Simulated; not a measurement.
A run. Input:

Input:
```yaml
crystal:
  lattice:
    - [0.0, 2.1760769873, 2.1760769873]
    - [2.1760769873, 0.0, 2.1760769873]
    - [2.1760769873, 2.1760769873, 0.0]
  atoms:
    - { symbol: Ir, position: [0.0, 0.0, 0.0] }
    - { symbol: C, position: [0.5, 0.5, 0.5] }
kpoints:
  mp_grid: { grid: [34, 34, 34] }
hamiltonian:
  xc: pbesol
  pseudopotentials: { paw: { folder: ./paw }, kind: paw }
scf:
  occupations: { method: fermi_dirac, width: 0.1 }
elastic: { mode: relaxed_ion, stencil: two_point, amplitude: 0.005, f_tol: 0.0005 }
```

Output (shortened):

```
Pseudopotential: Ir, paw, valence charge 17
Pseudopotential: C, paw, valence charge 4
Functional definition: PBEsol
Crystal: 2 atoms, lattice volume = 20.609 Å³
Basis set: ecut = 420 eV, 411 PW (Γ), exchange–correlation on 48×48×48 points (8 copies of the dense FFT grid, shifted against one another)
Bands: 15, of which v1, the nominal top of the filled ones, is band 11 counted from 1 (10 counted from 0)
Symmetry: 48 space group operations
Space group: Fm-3m (ITA 225), of the structure as read, at distance tolerance 2.7e-5 Å
k-points: 1059 of 39304
SCF iter   1: F=—  HF=-12044.592810 eV  |F-HF|=—  |Δ(HF+E_count)|=         —  Δρ=7.90e-2  dr2=1.04e0  ethr=3.10e-3  ⟨swp⟩=4.7  Hψ=72241  notcnv=0
preconditioner: auto → none
SCF iter   2: F=—  HF=-12044.510589 eV  |F-HF|=—  |Δ(HF+E_count)|=   8.22e-2  Δρ=5.26e-2  dr2=5.88e-1  ethr=3.10e-3  ⟨swp⟩=1.0  Hψ=24358  notcnv=0
SCF iter   3: F=—  HF=-12044.399844 eV  |F-HF|=—  |Δ(HF+E_count)|=   1.11e-1  Δρ=6.09e-3  dr2=2.34e-3  ethr=2.80e-3  ⟨swp⟩=2.0  Hψ=20204  notcnv=0
SCF iter   4: F=—  HF=-12044.399523 eV  |F-HF|=—  |Δ(HF+E_count)|=   3.21e-4  Δρ=5.76e-4  dr2=8.01e-5  ethr=1.11e-5  ⟨swp⟩=2.4  Hψ=29714  notcnv=0
SCF iter   5: F=—  HF=-12044.399514 eV  |F-HF|=—  |Δ(HF+E_count)|=   8.72e-6  Δρ=1.00e-4  dr2=1.60e-6  ethr=3.82e-7  ⟨swp⟩=2.4  Hψ=23227  notcnv=0
SCF iter   6: F=—  HF=-12044.399511 eV  |F-HF|=—  |Δ(HF+E_count)|=   3.07e-6  Δρ=1.23e-5  dr2=1.07e-8  ethr=7.63e-9  ⟨swp⟩=2.3  Hψ=26357  notcnv=0
SCF iter   7: F=—  HF=-12044.399511 eV  |F-HF|=—  |Δ(HF+E_count)|=   8.33e-9  Δρ=1.28e-6  dr2=2.73e-10  ethr=5.08e-11  ⟨swp⟩=2.4  Hψ=24199  notcnv=0
SCF iter   8: F=—  HF=-12044.399511 eV  |F-HF|=—  |Δ(HF+E_count)|=  1.82e-12  Δρ=1.05e-7  dr2=2.50e-12  ethr=1.30e-12  ⟨swp⟩=2.6  Hψ=23555  notcnv=0
SCF iter   9: F=-12044.399511 eV  HF=-12044.399511 eV  |F-HF|=3.64e-12  |Δ(HF+E_count)|=  3.64e-12  Δρ=7.95e-9  dr2=1.23e-14  ethr=1.00e-12  ⟨swp⟩=4.0  Hψ=51240  notcnv=0
SCF 1 converged in 9 iterations: F = -12044.399511 eV  dr2 = 1.23e-14
Crystal: 2 atoms, lattice volume = 20.506 Å³
Symmetry: 16 space group operations
k-points: 2844 of 39304
iter 1 solved again at ethr=2.67e-6 eV; its pass at ethr=3.10e-3 eV (dr2=5.60e-4 eV) is discarded
SCF iter   1: F=—  HF=-12044.398686 eV  |F-HF|=—  |Δ(HF+E_count)|=         —  Δρ=1.86e-3  dr2=5.67e-4  ethr=2.67e-6  ⟨swp⟩=2.1  Hψ=250714  notcnv=0
preconditioner: auto → none
SCF iter   2: F=—  HF=-12044.398579 eV  |F-HF|=—  |Δ(HF+E_count)|=   1.07e-4  Δρ=7.82e-4  dr2=1.03e-4  ethr=2.67e-6  ⟨swp⟩=1.0  Hψ=42660  notcnv=0
SCF iter   3: F=—  HF=-12044.398554 eV  |F-HF|=—  |Δ(HF+E_count)|=   2.49e-5  Δρ=7.26e-5  dr2=9.08e-7  ethr=4.90e-7  ⟨swp⟩=1.0  Hψ=42698  notcnv=0
SCF iter   4: F=—  HF=-12044.398553 eV  |F-HF|=—  |Δ(HF+E_count)|=   1.45e-6  Δρ=2.40e-5  dr2=1.32e-7  ethr=4.32e-9  ⟨swp⟩=2.7  Hψ=72053  notcnv=0
SCF iter   5: F=—  HF=-12044.398553 eV  |F-HF|=—  |Δ(HF+E_count)|=   1.64e-8  Δρ=6.61e-6  dr2=6.41e-9  ethr=6.29e-10  ⟨swp⟩=2.0  Hψ=54980  notcnv=0
SCF iter   6: F=—  HF=-12044.398553 eV  |F-HF|=—  |Δ(HF+E_count)|=   1.15e-9  Δρ=1.05e-6  dr2=1.20e-10  ethr=3.05e-11  ⟨swp⟩=1.3  Hψ=46055  notcnv=0
SCF iter   7: F=—  HF=-12044.398553 eV  |F-HF|=—  |Δ(HF+E_count)|=  9.09e-12  Δρ=8.92e-8  dr2=6.68e-13  ethr=5.71e-13 (applied; sched 1.00e-12)  ⟨swp⟩=2.2  Hψ=59128  notcnv=0
SCF iter   8: F=-12044.398553 eV  HF=-12044.398553 eV  |F-HF|=1.82e-12  |Δ(HF+E_count)|=  5.46e-12  Δρ=1.36e-8  dr2=1.59e-14  ethr=1.00e-12  ⟨swp⟩=4.1  Hψ=144870  notcnv=0
SCF 2 converged in 8 iterations: F = -12044.398553 eV  dr2 = 1.59e-14
Crystal: 2 atoms, lattice volume = 20.712 Å³
iter 1 solved again at ethr=2.79e-9 eV; its pass at ethr=3.10e-3 eV (dr2=5.85e-7 eV) is discarded
SCF iter   1: F=—  HF=-12044.398866 eV  |F-HF|=—  |Δ(HF+E_count)|=         —  Δρ=1.51e-4  dr2=6.41e-7  ethr=2.79e-9  ⟨swp⟩=2.2  Hψ=244747  notcnv=0
preconditioner: auto → none
SCF iter   2: F=—  HF=-12044.398867 eV  |F-HF|=—  |Δ(HF+E_count)|=   1.41e-6  Δρ=7.43e-5  dr2=1.26e-7  ethr=2.79e-9  ⟨swp⟩=1.0  Hψ=42660  notcnv=0
SCF iter   3: F=—  HF=-12044.398868 eV  |F-HF|=—  |Δ(HF+E_count)|=   6.63e-7  Δρ=9.00e-6  dr2=1.70e-9  ethr=6.01e-10  ⟨swp⟩=1.0  Hψ=42689  notcnv=0
SCF iter   4: F=—  HF=-12044.398868 eV  |F-HF|=—  |Δ(HF+E_count)|=   9.34e-9  Δρ=1.15e-6  dr2=6.63e-11  ethr=8.09e-12  ⟨swp⟩=2.5  Hψ=68283  notcnv=0
SCF iter   5: F=—  HF=-12044.398868 eV  |F-HF|=—  |Δ(HF+E_count)|=  1.33e-10  Δρ=2.28e-7  dr2=1.49e-12  ethr=3.16e-13 (applied; sched 1.00e-12)  ⟨swp⟩=2.0  Hψ=57310  notcnv=0
SCF iter   6: F=-12044.398868 eV  HF=-12044.398868 eV  |F-HF|=3.64e-12  |Δ(HF+E_count)|=  5.46e-12  Δρ=2.89e-8  dr2=1.92e-14  ethr=1.00e-12  ⟨swp⟩=4.0  Hψ=138311  notcnv=0
SCF 3 converged in 6 iterations: F = -12044.398868 eV  dr2 = 1.92e-14
Crystal: 2 atoms, lattice volume = 20.609 Å³
Symmetry: 8 space group operations
k-points: 5373 of 39304
iter 1 solved again at ethr=4.86e-7 eV; its pass at ethr=3.10e-3 eV (dr2=1.02e-4 eV) is discarded
SCF iter   1: F=—  HF=-12044.399684 eV  |F-HF|=—  |Δ(HF+E_count)|=         —  Δρ=7.17e-4  dr2=4.63e-5  ethr=4.86e-7  ⟨swp⟩=2.0  Hψ=471389  notcnv=0
preconditioner: auto → none
SCF iter   2: F=—  HF=-12044.399674 eV  |F-HF|=—  |Δ(HF+E_count)|=   1.04e-5  Δρ=2.53e-4  dr2=3.15e-6  ethr=2.21e-7  ⟨swp⟩=1.5  Hψ=98348  notcnv=0
SCF iter   3: F=—  HF=-12044.399674 eV  |F-HF|=—  |Δ(HF+E_count)|=   8.08e-8  Δρ=8.07e-5  dr2=3.12e-7  ethr=1.50e-8  ⟨swp⟩=1.8  Hψ=102891  notcnv=0
SCF iter   4: F=—  HF=-12044.399673 eV  |F-HF|=—  |Δ(HF+E_count)|=   3.24e-7  Δρ=6.42e-6  dr2=2.06e-9  ethr=1.49e-9  ⟨swp⟩=1.2  Hψ=86760  notcnv=0
SCF iter   5: F=—  HF=-12044.399673 eV  |F-HF|=—  |Δ(HF+E_count)|=  9.73e-10  Δρ=7.22e-7  dr2=3.02e-11  ethr=9.81e-12  ⟨swp⟩=2.5  Hψ=131969  notcnv=0
SCF iter   6: F=—  HF=-12044.399673 eV  |F-HF|=—  |Δ(HF+E_count)|=  5.46e-12  Δρ=8.81e-8  dr2=9.01e-13  ethr=1.44e-13 (applied; sched 1.00e-12)  ⟨swp⟩=2.4  Hψ=130445  notcnv=0
SCF iter   7: F=-12044.399673 eV  HF=-12044.399673 eV  |F-HF|=3.64e-12  |Δ(HF+E_count)|=  5.46e-12  Δρ=1.29e-8  dr2=1.57e-14  ethr=1.00e-12  ⟨swp⟩=4.1  Hψ=271841  notcnv=0
SCF 4 converged in 7 iterations: F = -12044.399673 eV  dr2 = 1.57e-14
Crystal: 2 atoms, lattice volume = 20.609 Å³
iter 1 solved again at ethr=3.85e-9 eV; its pass at ethr=3.10e-3 eV (dr2=8.08e-7 eV) is discarded
SCF iter   1: F=—  HF=-12044.399673 eV  |F-HF|=—  |Δ(HF+E_count)|=         —  Δρ=1.31e-4  dr2=8.09e-7  ethr=3.85e-9  ⟨swp⟩=1.8  Hψ=434265  notcnv=0
preconditioner: auto → none
SCF iter   2: F=—  HF=-12044.399673 eV  |F-HF|=—  |Δ(HF+E_count)|=   1.28e-8  Δρ=5.19e-5  dr2=6.06e-8  ethr=3.85e-9  ⟨swp⟩=1.4  Hψ=102585  notcnv=0
SCF iter   3: F=—  HF=-12044.399673 eV  |F-HF|=—  |Δ(HF+E_count)|=   2.32e-7  Δρ=1.44e-5  dr2=3.09e-9  ethr=2.89e-10  ⟨swp⟩=1.0  Hψ=80598  notcnv=0
SCF iter   4: F=—  HF=-12044.399673 eV  |F-HF|=—  |Δ(HF+E_count)|=   2.41e-8  Δρ=7.06e-7  dr2=1.01e-11  ethr=1.47e-11  ⟨swp⟩=1.3  Hψ=86580  notcnv=0
SCF iter   5: F=—  HF=-12044.399673 eV  |F-HF|=—  |Δ(HF+E_count)|=  6.73e-11  Δρ=1.90e-7  dr2=8.51e-13  ethr=4.79e-14 (applied; sched 1.00e-12)  ⟨swp⟩=2.1  Hψ=136556  notcnv=0
SCF iter   6: F=-12044.399673 eV  HF=-12044.399673 eV  |F-HF|=3.64e-12  |Δ(HF+E_count)|=  3.64e-12  Δρ=1.99e-8  dr2=3.26e-14  ethr=1.00e-12  ⟨swp⟩=4.0  Hψ=256498  notcnv=0
SCF 5 converged in 6 iterations: F = -12044.399673 eV  dr2 = 3.26e-14
SCF converged after 9 iterations
Free energy (F): -12044.399511 eV
Harris-Foulkes:  -12044.399511 eV  (|F-HF|=3.64e-12)
Internal energy: -12044.314981 eV  (E = F + TS)
E sigma→0 (E₀):  -12044.357246 eV
Entropy (-TS):   -0.084530 eV (-42.265 meV/atom)
Fermi energy:    21.555205 eV
--- Per-component energies (eV) ---
  E_band       = -103.738656
  E_kinetic    = 627.114884
  E_local      = -1314.854250  (includes V_loc(G=0)·N_el)
  E_nonlocal   = 217.753469
  E_hartree    = 485.425630
  E_xc         = -275.182070
  E_vxc        = -313.453186  (∫ρ·V_xc dr)
  E_paw        = -9226.321900  (= ΣΔE_a)
  E_vpaw       = -291.151196  (= ΣTr[D̂ρ^β])
  E_aug_tail   = 0.000367  (compensation charges beyond the density's cutoff)
  E_ewald      = -2558.537559
  E_core_change = 0.286449  (= ΣΔE_core)
  E_smearing   = -0.084530  (= −TS)
  E_closure    = 0.000000  (closes the sum)
  Σ components = -12044.399511   (vs F -12044.399511, Δ=0.00e0)
  [band-id]    e_kinetic+e_local+e_nonlocal+2·e_hartree+e_vxc+e_vpaw+e_augmentation_tail = -103.738653   (vs E_band -103.738656, Δ=3.09e-6)
--- Forces (eV/Å), atoms counted from 1 ---
  atom   1  Ir     0.00000000     0.00000000     0.00000000
  atom   2  C      0.00000000     0.00000000     0.00000000
  max |Σ_I F_I| component: 0.0 eV/Å
--- Stress (GPa, compression-positive) ---
        0.215225       0.000000       0.000000
        0.000000       0.215225       0.000000
        0.000000       0.000000       0.215225
  P = ⅓ Tr σ = 0.2152 GPa (2.152 kbar)
--- Band table (eV; the first three rows and the last of 1059) ---
  k-point 0: bands = ["-71.2996", "-28.0531", "-28.0531", "-28.0531", "5.8242", "17.5509", "17.5509", "17.5509", "18.5714", "18.5714", "20.9201", "20.9201", "20.9201", "28.3200", "32.9775"]
  k-point 1: bands = ["-71.2995", "-28.0551", "-28.0533", "-28.0533", "5.8464", "17.5091", "17.5544", "17.5544", "18.4796", "18.4796", "20.9105", "21.0468", "21.0468", "28.3687", "33.0160"]
  k-point 2: bands = ["-71.2993", "-28.0610", "-28.0541", "-28.0541", "5.9127", "17.3853", "17.5489", "17.5489", "18.2700", "18.2700", "20.8849", "21.3766", "21.3766", "28.5097", "33.1268"]
  k-point 1058: bands = ["-71.2847", "-28.2086", "-28.1970", "-28.1403", "9.0695", "14.9459", "15.1415", "15.1767", "20.7586", "20.9464", "21.0297", "22.6481", "23.6982", "31.7989", "33.8918"]
--- Elastic constants: 2 strain directions × 2 members + reference (group order 48) ---
  dense FFT box of the reference and of every strained cell: 24×24×24
  strains applied: 11, 23; error gains: componentwise 1.00 (the most a stress slope's error grows in a printed constant), spectral 1.73 (1 for all six strains …
  C = ∂σ_k/∂η_j (tension-positive GPa; Voigt order 11 22 33 23 13 12):
       496.676    271.244    271.244      0.000      0.000      0.000
       271.244    496.676    271.244      0.000      0.000      0.000
       271.244    271.244    496.676      0.000      0.000      0.000
         0.000      0.000      0.000   -102.372      0.000      0.000
         0.000      0.000      0.000      0.000   -102.372      0.000
         0.000      0.000      0.000      0.000      0.000   -102.372
  reference stress σ⁰ (GPa):     -0.215     -0.215     -0.215      0.000      0.000      0.000
  C* (energy form; C + prestress term) asymmetry max|C*_kj − C*_jk| = 1.137e-13 GPa — a small one proves nothing (zero by symmetry where the batch's group is …
  moduli (Voigt/Reuss/Hill, GPa): K = 346.39/346.39/346.39   G = -16.34/-432.48/-224.41   E = -858.65   ν = 0.913
  mechanically stable: NO (min eigenvalue of sym C = -102.37 GPa)
  where every solve meets its electron count the energy-path curvature estimates C_jj along a normal strain and C_jj − ¼(σ⁰_aa + σ⁰_bb) along a shear (ab), of …
  strain η (Voigt 11):  stress-route row diagonal C_11 = 496.68 GPa, energy-path curvature d²(F+E_count+ΔE)/dδ²/Ω₀ = 496.56 GPa
         δ    σ_11 (GPa)             F (eV)   n_scf  n_hpsi   n_pw
    -5.000e-3      -2.7885      -12044.3985530       8  747560    415   relax 0 steps, max|allowed force component| 0.0 eV/Å
     5.000e-3       2.1783      -12044.3988677       6  628368    420   relax 0 steps, max|allowed force component| 0.0 eV/Å
  strain η (Voigt 23):  stress-route row diagonal C_44 = -102.37 GPa, energy-path curvature d²(F+E_count+ΔE)/dδ²/Ω₀ = -102.35 GPa
         δ    σ_23 (GPa)             F (eV)   n_scf  n_hpsi   n_pw
    -5.000e-3       0.5119      -12044.3996733       7  1358593    415   relax 0 steps, max|allowed force component| 0.0 eV/Å
     5.000e-3      -0.5119      -12044.3996733       6  1162026    415   relax 0 steps, max|allowed force component| 0.0 eV/Å
```

Cost: around 7 core-minutes (rough) on shared cores.

The start of the workflow was typed in or built on a structure type; neither database checked (COD, Materials Project) lists it. Its standing as an ambient phase is unchecked. The cell was relaxed with PBEsol under the symmetry of its start. At this level the phase is dynamically unstable (imaginary phonons). The run is not spin-polarised. Its formation energy is positive at this level, so the cell may be metastable or incomplete. As this level gives no gap, shear constants depend on the k-mesh and smearing (Fermi–Dirac, 0.1 eV here). Scalar-relativistic: spin–orbit coupling is off unless named, which matters more the heavier the elements.

Potentials: the earlier of the program's two PAW sets. The files were generated under PBE; for other functionals the program regenerates the frozen cores, and for LDA and PBEsol the local potential too.

The program is a plane-wave DFT code.
